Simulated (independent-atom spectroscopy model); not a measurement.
## Ion backscattering of CeAlCu

Material: CeAlCu, density 6.286 g/cm³ (from a DFT-relaxed cell). Simulated ion backscattering from a thin film (Rutherford cross sections with L'Ecuyer screening, mean atomic weights, no energy loss or resonances); ideal resolution, and atoms about as light as the ion give no peak.

Conditions: 0.1 MeV ¹H ions, scattering angle 120°.

```
energy (keV)  assignment  relative intensity  kinematic factor  cross section (b/sr)
        89.4          Al                 5.6            0.8940                  38.3
        95.4          Cu                26.9            0.9536                   185
        97.9          Ce               100.0            0.9787                   689
```

Q: How do the shares of the listed intensity compare with the atomic fractions?

A: Ce: 75.5 % of the intensity, 33.3 % of the atoms; Cu: 20.3 % of the intensity, 33.3 % of the atoms; Al: 4.2 % of the intensity, 33.3 % of the atoms. The Rutherford cross section grows roughly as Z².
